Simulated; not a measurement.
Data:

Cr$_{2}$C:
```cif
data_C2Cr4
_chemical_formula_sum 'Cr4 C2'
_space_group_name_H-M_alt 'P 1'
_space_group_IT_number 1
_cell_length_a 3.07723
_cell_length_b 3.07723
_cell_length_c 5.62602
_cell_angle_alpha 90.000
_cell_angle_beta 90.000
_cell_angle_gamma 90.000
loop_
_space_group_symop_operation_xyz
  'x, y, z'
loop_
_atom_site_label
_atom_site_type_symbol
_atom_site_fract_x
_atom_site_fract_y
_atom_site_fract_z
_atom_site_occupancy
Cr1 Cr 0.00000 0.00000 0.00000 1
Cr2 Cr 0.50000 0.50000 0.00000 1
Cr3 Cr 0.50000 0.00000 0.35570 1
Cr4 Cr 0.00000 0.50000 0.64430 1
C1 C 0.50000 0.00000 0.71705 1
C2 C 0.00000 0.50000 0.28295 1
```

This is the PBEsol-relaxed structure.

Task: All from PBEsol in a plane-wave PAW code, unless another level is named. Give the highest zone-centre frequency.

Result: 577 cm⁻¹.

Task: Predict the bulk modulus (Birch–Murnaghan fit).

Result: 334 GPa.

Space group P4/nmm. The cell is a constructed one: a structure type filled with these elements; neither database checked (COD, Materials Project) lists it. Whether it is the stable phase at ambient conditions was not checked. The PBEsol relaxation kept the symmetry of its start; of distortions, only those at the zone centre were tested. The workflow began spin-polarised and lost its moments. As this level gives no gap, phonon frequencies hold no LO–TO term and depend on the k-mesh and smearing (Fermi–Dirac, 0.1 eV here).

Potentials: the earlier of the program's two PAW sets. The files were generated under PBE; for other functionals the program regenerates the frozen cores, and for LDA and PBEsol the local potential too.
